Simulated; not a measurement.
Method: PBEsol, scalar-relativistic; no spin polarisation; PAW, 600 eV, 8×8×6 k-mesh, Gaussian smearing of 0.05 eV. The datasets are the program's generated set soft_2.

A crystal of composition XOs2, relaxed at this level of theory, gives this pattern between 10° and 80°.

Cu Kα1 powder pattern (kinematic, no thermal factors).
```csv
2θ (°),relative intensity
16.36,11
29.84,100
33.06,28
43.65,39
46.92,5
53.78,20
55.83,39
57.07,17
68.94,1
69.36,3
71.67,18
74.50,8
```

Which lattice and cell does the pattern come from?

Hexagonal, space group P6/mmm (No. 191), a = 4.144 Å, b = 4.144 Å, c = 5.415 Å, α = 90.00°, β = 90.00°, γ = 120.00°. The line positions fix the lattice at most, not the space group, and lines under 1 % of the strongest aren't listed; this is the group of the computed cell.

A compound XOs2 has these computed properties.

| Quantity | Value |
| --- | --- |
| Band gap | zero (metallic) |
| Density of states at the Fermi level | 0.70 states/(eV·atom) |
| Formation energy from the elements (0 K, uncorrected) | 0.67 eV/atom (unstable against the elements) |
| Bulk modulus (Birch–Murnaghan) | 96 GPa |

Sites: X on 1a, Os on 2d.

Which element is X?
A. Fr
B. Th
C. Ac
D. Ra

D. X is Ra, so the compound is RaOs2.

The start was a prototype's sites filled with these elements, not a measured cell.

For elements this heavy, spin–orbit coupling would shift levels and gaps; it isn't included here.

Wall-clock times with 3 atoms in the input, where recorded: PBEsol single point, 13 s; PBEsol fixed-volume relaxation (4 runs), 14 s each. They ran on 4 threads (processor not recorded). Each time covers all that its run computed. The program was a development build.
